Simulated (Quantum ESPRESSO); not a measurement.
Field gradients of BN from a PBE PAW density (pw.x of a modified build of Quantum ESPRESSO, JTH datasets) with the all-electron reconstruction of Petrilli and co-workers, 25 Ha, k-mesh 11×11×11 through Γ:

```
CELL_PARAMETERS angstrom
      0.00000     1.77674     1.83113
      1.83113     0.00000     1.83113
      1.83113     1.77674     0.00000
ATOMIC_POSITIONS crystal
  B  0.00000 0.00000 0.00000
  N  0.75000 0.75000 0.75000
```
The cell was made here from a computed Materials Project entry: strained by -2 % along the cube axis and by +1 % across it, atoms relaxed (PBE without dispersion, pw.x of Quantum ESPRESSO, symmetry kept). The parent is BN in F-43m. Stability against distortions was not tested.

Vzz is the sum of three terms, each taken along its main axis: the smooth valence density, the ions (nucleus and frozen core) with the augmentation charges of all other spheres, and the all-electron minus smooth density in the atom's own sphere. The split hangs on the datasets.  Cores are frozen. Against all-electron runs on small test molecules, this scheme's |Vzz| missed by under 1 % on N.

```csv
site,smooth valence density,ions and other spheres,own sphere,Vzz (a.u.)
N (atom 2),-0.008,-0.012,___,___
```

### Question
What belongs in the gaps?

### Answer

- N (atom 2), own sphere: -0.028
- N (atom 2), Vzz (a.u.): -0.048
